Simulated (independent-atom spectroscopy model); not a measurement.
# Simulated characterisation of CeB₂C₂

Density 5.501 g/cm³ (from a cell in the Crystallography Open Database); formula mass 186 g/mol; mass fractions Ce 75.4 %, B 11.6 %, C 12.9 %.

**X-ray optical constants.** Calculated from Henke scattering factors for independent atoms, n = 1 − δ + iβ; rough below about 100 eV and near edges. The attenuation length counts photoabsorption alone, and no critical angle is given where β exceeds 0.3 δ.

| hν (eV) | δ | β | attenuation length (μm) | critical angle (°) |
| --- | --- | --- | --- | --- |
| 392.4 | 3.479e-03 | 1.444e-03 | 0.174 | – |
| 929.7 | 5.050e-04 | 6.575e-04 | 0.161 | – |
| 1660 | 3.237e-04 | 1.061e-04 | 0.560 | – |
| 2800 | 1.193e-04 | 1.810e-05 | 1.95 | 0.885 |
| 2984.3 | 1.050e-04 | 1.451e-05 | 2.28 | 0.830 |
| 6930.3 | 1.926e-05 | 3.233e-06 | 4.40 | 0.356 |
| 7810 | 1.569e-05 | 2.133e-06 | 5.92 | 0.321 |
| 11300 | 7.711e-06 | 5.614e-07 | 15.6 | 0.225 |
| 12398.4 | 6.412e-06 | 3.983e-07 | 20.0 | 0.205 |
| 17479.3 | 3.216e-06 | 1.101e-07 | 51.3 | 0.145 |

The total electron density is 1.43 per Å³.

**X-ray fluorescence.** Simulated primary fluorescence of a thick homogeneous sample (Sherman equation, xraylib cascade cross sections); no secondary enhancement or detector response. Only a fixed set of main lines is modelled (Kα, Kβ; from Sc Lℓ, Lη, Lα, Lβ1-4,6,15, Lγ1-3; from Gd Mα and Mβ, which are rough), and Siegbahn partners within 80 eV are merged at their weighted mean. Lines under 1 keV or 0.3 % are left out.

Conditions: 30 keV photons, incidence 45°, take-off 45° from the surface.

```
energy (keV)  assignment  relative intensity  depth (μm)
       4.289       Ce Lℓ                 2.9         4.0
       4.730       Ce Lη                 1.6         5.1
       4.838    Ce Lα1,2               100.0         5.4
       5.263      Ce Lβ1                75.3         6.7
       5.276      Ce Lβ4                22.4         6.7
       5.363      Ce Lβ3                35.5         7.0
       5.434      Ce Lβ6                 1.2         7.2
       5.613   Ce Lβ2,15                23.3         7.8
       6.054      Ce Lγ1                 6.5         3.5
       6.335    Ce Lγ2,3                 5.7         2.9
```

The depth is the 1/e sampling depth of each line in this geometry.

**Photoelectron survey.** Simulated survey. Each area is atoms × Dirac-Hartree-Slater cross section × dipole angular factor (unpolarised light) × TPP-2M mean free path, with flat transmission and tabulated elemental binding energies, so there are no chemical shifts. The TPP-2M gap parameter is set to 0, which shortens the paths if the solid is an insulator. Listed are full shells bound by more than 14 eV, with kinetic energy above 150 eV and area above 1 % of the strongest (a doublet is listed only if both partners pass the cuts on binding and kinetic energy, and then whole if its stronger partner passes 1 %); Auger lines and the 2s levels of N, O and F are left out, and shallow levels are bands in real solids.

Conditions: photon energy 1486.7 eV, 90° between source and analyser.

| binding energy (eV) | assignment | relative intensity |
| --- | --- | --- |
| 17.0 | Ce 5p3/2 | 3.5 |
| 19.8 | Ce 5p1/2 | 1.8 |
| 37.8 | Ce 5s | 1.9 |
| 109.0 | Ce 4d | 46.1 |
| 188.0 | B 1s | 6.8 |
| 206.5 | Ce 4p3/2 | 20.1 |
| 223.2 | Ce 4p1/2 | 9.6 |
| 284.2 | C 1s | 13.2 |
| 291.0 | Ce 4s | 8.2 |
| 883.8 | Ce 3d5/2 | 100.0 |
| 902.4 | Ce 3d3/2 | 67.2 |
| 1187.0 | Ce 3p3/2 | 27.7 |
| 1274.0 | Ce 3p1/2 | 9.9 |
